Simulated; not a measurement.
Sc2Si2O7 in space group C2/m (No. 12; Pearson symbol mS22) under volume change, r²SCAN (plane waves, PAW), shape and atoms relaxed at each volume.

| V (Å³/atom) | E − E(relaxed) (meV/atom) | P (GPa) | gap on the k-mesh (eV) |
|---|---|---|---|
| 10.469 | 55.4 | 17.88 | 5.34 |
| 10.814 | 23.8 | 11.44 | 5.23 |
| 11.159 | 5.7 | 5.43 | 5.09 |
| 11.505 | 0.0 | 0.00 | 4.95 |
| 11.850 | 5.3 | -4.80 | 4.81 |
| 12.195 | 20.2 | -8.99 | 4.66 |
| 12.540 | 43.6 | -12.58 | 4.50 |

Task: What does a third-order Birch–Murnaghan fit give for V₀, B₀ and B′?

Result: V₀ = 11.51 Å³/atom, B₀ = 167 GPa, B′ = 2.8.

Task: How does the gap respond to pressure near equilibrium?

Result: dE_g/d ln V ≈ -4.7 eV, so dE_g/dP = −(dE_g/d ln V)/B₀ ≈ 28 meV/GPa (for the gap sampled on this mesh).

The workflow started from a Materials Project entry (that database holds measured and hypothetical structures alike); the Crystallography Open Database files this formula in space group No. 12, but the cells were not matched. Whether it is the stable phase at ambient conditions was not checked. The r²SCAN relaxation kept the symmetry of its start; whether a distortion lowers the energy is not shown. The run is not spin-polarised.

Potentials: the later of the program's two PAW sets.
